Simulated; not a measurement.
CaO (CsCl type, Pm-3m) under volume change, the unnamed program at the PBEsol level (PAW), scaled uniformly.

| V (Å³/atom) | E − E(relaxed) (meV/atom) | P (GPa) | gap on the k-mesh (eV) |
|---|---|---|---|
| 10.961 | 42.7 | 13.72 | 2.62 |
| 11.322 | 17.9 | 8.39 | 2.65 |
| 11.684 | 4.2 | 3.85 | 2.67 |
| 12.045 | 0.0 | 0.00 | 2.69 |
| 12.407 | 3.8 | -3.28 | 2.71 |
| 12.768 | 14.4 | -6.08 | 2.72 |
| 13.129 | 30.9 | -8.46 | 2.73 |

What does a third-order Birch–Murnaghan fit give for V₀, B₀ and B′?

V₀ = 12.05 Å³/atom, B₀ = 118 GPa, B′ = 4.4.

How does the gap respond to pressure near equilibrium?

dE_g/d ln V ≈ 0.6 eV, so dE_g/dP = −(dE_g/d ln V)/B₀ ≈ -4.9 meV/GPa (for the gap sampled on this mesh).

This is a known high-pressure phase of the composition, computed here at zero pressure and temperature. The PBEsol relaxation kept the symmetry of its start. At this level the phase is dynamically unstable (imaginary phonons).

Potentials: the earlier of the program's two PAW sets. The files were generated under PBE; for other functionals the program regenerates the frozen cores, and for LDA and PBEsol the local potential too.
